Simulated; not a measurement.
Input:

Input:
```yaml
crystal:
  lattice:
    - [2.9054504506, 0.0, 0.0]
    - [-1.4527252253, 2.5161938997, 0.0]
    - [0.0, 0.0, 4.7390424145]
  atoms:
    - { symbol: Ag, position: [0.3333333333, 0.6666666667, 0.25] }
    - { symbol: Ag, position: [0.6666666667, 0.3333333333, 0.75] }
kpoints:
  mp_grid: { grid: [16, 16, 9] }
  band_path:
    path:
      - [[0.0, 0.0, 0.0], [0.5, 0.0, 0.0], [0.3333333333, 0.3333333333, 0.0], [0.0, 0.0, 0.0], [0.0, 0.0, 0.5], [0.5, 0.0, 0.5], [0.3333333333, 0.3333333333, 0.5], [0.0, 0.0, 0.5]]  # Γ-M-K-Γ-A-L-H-A
      - [[0.5, 0.0, 0.5], [0.5, 0.0, 0.0]]  # L-M
      - [[0.3333333333, 0.3333333333, 0.5], [0.3333333333, 0.3333333333, 0.0]]  # H-K
    npoints: 12
hamiltonian:
  xc: r2scan
  pseudopotentials: { kind: paw }
scf:
  n_extra_bands: 8
  convergence: { dr2_threshold: 0.0000000001 }
  occupations: { method: gaussian, width: 0.1 }
checkpoint: { write: metal.run }
output:
  forces: true
  stress: true
  eigenvalues: true
  cutoff_correction: 700 eV
  dos:
    e_range: [-15.0, 12.0]
    de: 0.05
    nscf_kmesh: { grid: [25, 25, 13] }
    projected: { site_lists: { cell: [Ag] } }
```

Output (shortened):

```
Pseudopotential: Ag, paw, valence charge 19
Functional definition: r2SCAN
Crystal: 2 atoms, lattice volume = 34.646 Å³
Basis set: ecut = 500 eV, 893 PW (Γ), exchange–correlation on 96×96×144 points (64 copies of the dense FFT grid, shifted against one another)
Bands: 27, of which v1, the nominal top of the filled ones, is band 19 counted from 1 (18 counted from 0)
Symmetry: 24 space group operations
Space group: P63/mmc (ITA 194), of the structure as read, at distance tolerance 3.3e-5 Å
k-points: 150 of 2304
SCF iter   1: F=—  HF=-15207.889982 eV  |F-HF|=—  |Δ(HF+E_count)|=         —  Δρ=1.12e-2  dr2=4.05e-2  dr2_τ=1.05e-3  ethr=1.77e-3  ⟨swp⟩=5.0  Hψ=15929  notcnv=0  defer=80
preconditioner: auto → Kerker (q_TF=auto, 2.771 Å⁻¹)
SCF iter   2: F=—  HF=-15207.882664 eV  |F-HF|=—  |Δ(HF+E_count)|=   7.32e-3  Δρ=5.57e-3  dr2=7.66e-3  dr2_τ=9.45e-4  ethr=1.07e-4  ⟨swp⟩=1.0  Hψ=5250  notcnv=0  defer=219
SCF iter   3: F=—  HF=-15207.882933 eV  |F-HF|=—  |Δ(HF+E_count)|=   2.69e-4  Δρ=1.92e-3  dr2=1.11e-3  dr2_τ=4.11e-5  ethr=2.02e-5  ⟨swp⟩=1.0  Hψ=3768  notcnv=0  defer=219
SCF iter   4: F=—  HF=-15207.883009 eV  |F-HF|=—  |Δ(HF+E_count)|=   7.61e-5  Δρ=4.60e-4  dr2=3.42e-5  dr2_τ=4.74e-6  ethr=2.92e-6  ⟨swp⟩=2.0  Hψ=5143  notcnv=0  defer=219
SCF iter   5: F=—  HF=-15207.883059 eV  |F-HF|=—  |Δ(HF+E_count)|=   4.96e-5  Δρ=8.99e-5  dr2=2.55e-6  dr2_τ=1.47e-7  ethr=9.01e-8  ⟨swp⟩=2.3  Hψ=6365  notcnv=0  defer=219
SCF iter   6: F=—  HF=-15207.883065 eV  |F-HF|=—  |Δ(HF+E_count)|=   6.02e-6  Δρ=2.38e-5  dr2=1.55e-7  dr2_τ=2.25e-9  ethr=6.71e-9  ⟨swp⟩=2.0  Hψ=5348  notcnv=0  defer=219
SCF iter   7: F=—  HF=-15207.883065 eV  |F-HF|=—  |Δ(HF+E_count)|=   4.12e-7  Δρ=9.74e-6  dr2=3.06e-8  dr2_τ=7.93e-10  ethr=4.09e-10  ⟨swp⟩=2.0  Hψ=5330  notcnv=0  defer=219
SCF iter   8: F=—  HF=-15207.883065 eV  |F-HF|=—  |Δ(HF+E_count)|=   3.77e-8  Δρ=1.61e-6  dr2=8.22e-10  dr2_τ=2.40e-11  ethr=8.04e-11  ⟨swp⟩=2.0  Hψ=5348  notcnv=0  defer=219
SCF iter   9: F=-15207.883065 eV  HF=-15207.883065 eV  |F-HF|=1.42e-10  |Δ(HF+E_count)|=   1.24e-9  Δρ=6.17e-7  dr2=9.02e-11  dr2_τ=2.51e-12  ethr=1.00e-12  ⟨swp⟩=8.2  Hψ=17298  notcnv=0
SCF 1 converged in 9 iterations: F = -15207.883065 eV  dr2 = 9.02e-11
NSCF: frozen V_eff on 111 k-points
NSCF: frozen V_eff on 455 k-points
SCF converged after 9 iterations
Free energy (F): -15207.883065 eV
Harris-Foulkes:  -15207.883065 eV  (|F-HF|=1.42e-10)
Internal energy: -15207.879783 eV  (E = F + TS)
E sigma→0 (E₀):  -15207.881424 eV
Entropy (-TS):   -0.003282 eV (-1.641 meV/atom)
Estimated correction to a cutoff of 700 eV: -0.002824 eV
Fermi energy:    17.040629 eV
--- Per-component energies (eV) ---
  E_band       = -520.195195
  E_kinetic    = 1056.171196
  E_local      = -4446.689906  (includes V_loc(G=0)·N_el)
  E_nonlocal   = 162.574563
  E_hartree    = 2025.189413
  E_xc         = -356.880304
  E_vxc        = -525.783505  (∫ρ·V_xc dr)
  E_paw        = -7844.816872  (= ΣΔE_a)
  E_vpaw       = -854.700937  (= ΣTr[D̂ρ^β])
  E_aug_tail   = 0.000120  (compensation charges beyond the density's cutoff)
  E_vtau       = 37.854986  (kinetic-family band-sum trace: ∫τ·v_τ [+ j·A + Jᵃ·Aᵃ] dr)
  E_ewald      = -5802.409371
  E_core_change = -1.018621  (= ΣΔE_core)
  E_smearing   = -0.003282  (= −TS)
  E_closure    = 0.000000  (closes the sum)
  Σ components = -15207.883065   (vs F -15207.883065, Δ=0.00e0)
  [band-id]    e_kinetic+e_local+e_nonlocal+2·e_hartree+e_vxc+e_vpaw+e_augmentation_tail+e_vtau = -520.194656   (vs E_band -520.195195, Δ=5.39e-4)
--- Forces (eV/Å), atoms counted from 1 ---
  atom   1  Ag     0.00000000     0.00000000     0.00000000
  atom   2  Ag     0.00000000     0.00000000     0.00000000
  max |Σ_I F_I| component: 4.63e-18 eV/Å
--- Stress (GPa, compression-positive) ---
        0.004193       0.000000       0.000000
        0.000000       0.004193       0.000000
        0.000000       0.000000      -0.008047
  P = ⅓ Tr σ = 0.0001 GPa (0.001 kbar)
--- Band table (eV; the first three rows and the last of 150) ---
  k-point 0: bands = ["-77.6292", "-77.6125", "-40.3229", "-40.1849", "-40.1849", "-40.1627", "-40.1604", "-40.1604", "9.1740", "10.3647", "11.9037", "11.9908", "11.9908", "12.2275", "12.2275", "12.5633", "12.5633", "13.5739", "13.5739", "16.7387", "20.6292", …
  k-point 1: bands = ["-77.6287", "-77.6130", "-40.3181", "-40.1842", "-40.1842", "-40.1676", "-40.1612", "-40.1612", "9.2732", "10.3880", "11.8841", "11.9625", "11.9625", "12.2013", "12.2013", "12.6307", "12.6307", "13.5647", "13.5647", "16.0839", "21.4466", …
  k-point 2: bands = ["-77.6273", "-77.6145", "-40.3043", "-40.1820", "-40.1820", "-40.1816", "-40.1633", "-40.1633", "9.5586", "10.4502", "11.8408", "11.9147", "11.9147", "12.1326", "12.1326", "12.7907", "12.7907", "13.5304", "13.5304", "14.8582", "23.1603", …
  k-point 149: bands = ["-77.6087", "-77.6085", "-40.2912", "-40.2904", "-40.2590", "-40.2515", "-40.1962", "-40.1946", "11.0850", "11.0974", "11.4823", "11.6153", "12.0624", "12.1277", "12.6110", "12.6994", "13.6027", "13.6497", "20.4782", "20.9978", …
```

Cost: roughly 40 core-seconds on shared cores.

Space group P6_3/mmc (hcp (Mg type)). The first step of the workflow began from a Materials Project structure, measured or hypothetical; the Crystallography Open Database files this formula in space group No. 194, but the cells were not matched. It is not the phase usual at ambient conditions (space group No. 225). The cell was relaxed with r²SCAN under the symmetry of its start; its stability against distortions is not shown here. No spin polarisation was allowed. Spin–orbit coupling is left out wherever it is not named.

Potentials: the later of the program's two PAW sets.

The program is a plane-wave DFT code.
